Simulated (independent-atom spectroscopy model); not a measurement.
X-ray reflectivity of Cu / C / B₄C / Ir / Si

Calculated: specular X-ray reflectivity by Parratt recursion with Névot-Croce roughness and Henke factors; no beam divergence or background; θ is the grazing angle of incidence, not 2θ. Photon energy 17479.3 eV; layers from the top.

```tsv
layer	density (g/cm³)	thickness (nm)	roughness of its top (nm)
Cu	8.17	1.67	0.34
C	2.06	7.48	0.42
B₄C	2.43	6.77	0.52
Ir	19.21	6.3	0.22
Si	2.33	substrate	0.28
```

```csv
θ (°),log₁₀ R
0.07,-0.02
0.09,-0.03
0.11,-0.05
0.13,-0.12
0.15,-0.10
0.17,-0.08
0.19,-0.13
0.21,-0.24
0.23,-0.36
0.25,-0.32
0.27,-0.34
0.29,-0.51
0.31,-0.89
0.33,-1.23
0.35,-1.19
0.37,-1.31
0.39,-1.74
0.41,-2.18
0.43,-2.08
0.45,-2.33
0.47,-3.05
0.49,-2.09
0.51,-1.72
0.53,-1.70
0.55,-1.96
0.57,-2.54
0.59,-2.60
0.61,-2.27
0.63,-2.27
0.65,-2.58
0.67,-3.22
0.69,-3.42
0.71,-3.41
0.73,-4.44
0.75,-3.54
0.77,-2.85
0.79,-2.65
0.81,-2.74
0.83,-3.07
0.85,-3.31
0.87,-3.06
0.89,-2.93
0.91,-3.05
0.93,-3.45
0.95,-4.28
0.97,-4.69
0.99,-4.50
1.01,-4.81
1.03,-4.24
1.05,-3.82
1.07,-3.71
1.09,-3.79
1.11,-3.83
1.13,-3.69
1.15,-3.58
1.17,-3.62
1.19,-3.80
1.21,-4.01
1.23,-4.11
1.25,-4.18
```

The reflectivity stays below one half from 0.23° on. Away from its ends the grid shows 11 minima deeper than 0.02 in log₁₀ R, and log₁₀ R is -4.2 at 1.25°.
